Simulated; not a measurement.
## From formation energies to a reaction energy: Zn2NF

Level of theory: DFT PBE, scalar-relativistic, plane waves, PAW. Settings: cutoff 420 eV, Γ-centred meshes spaced at most about 0.3 Å⁻¹, and about 0.25 Å⁻¹ or finer for metals (2π included), Gaussian smearing. No spin polarisation.

Formation energies are uncorrected and refer to the elements' standard structures at the same level (F₂, N₂ as molecules).

These are static total energies at zero pressure.

A trial structure of Zn2NF (reached from: BiSbPd2 type (P-6m2); relaxed: space group P-6m2 (No. 187), a = 3.105 Å, c = 5.558 Å) has a formation energy of -0.487 eV/atom. At its composition the lowest mixture among the elements and 2 reference phases computed alike (others may be missing) consists of these:

```json
{"phase": "Zn (solid)", "source": "element", "ΔE_f (eV/atom)": "-0.004"}
{"phase": "N2 (gas)", "source": "element", "ΔE_f (eV/atom)": "0.000"}
{"phase": "ZnF2 (P4_2/mnm)", "source": "Materials Project", "ΔE_f (eV/atom)": "-2.293"}
```

The lowest database cell of Zn (-0.004) lies slightly below the reference, hence the non-zero entry.

Problem. Write the balanced decomposition and find its energy per atom, per formula unit and per mole of formula units.

Solution. Balancing Zn, N and F gives 2 Zn2NF → 3 Zn + N2 + ZnF2. The left side holds 8 atoms, and the products take 3/8 (Zn), 2/8 (N2) and 3/8 (ZnF2) of them. The mixture therefore lies at 3/8 × (-0.004) + 2/8 × (0.000) + 3/8 × (-2.293) = -0.861 eV/atom. The reaction energy is -0.861 − (-0.487) = -0.374 eV/atom. Times 4 atoms that is -1.496 eV per Zn2NF, and times 96.485 it is -144 kJ per mole of Zn2NF. Decomposition is downhill, so the trial structure is unstable against this mixture. Entropy of the gas would favour the products further at finite temperature.
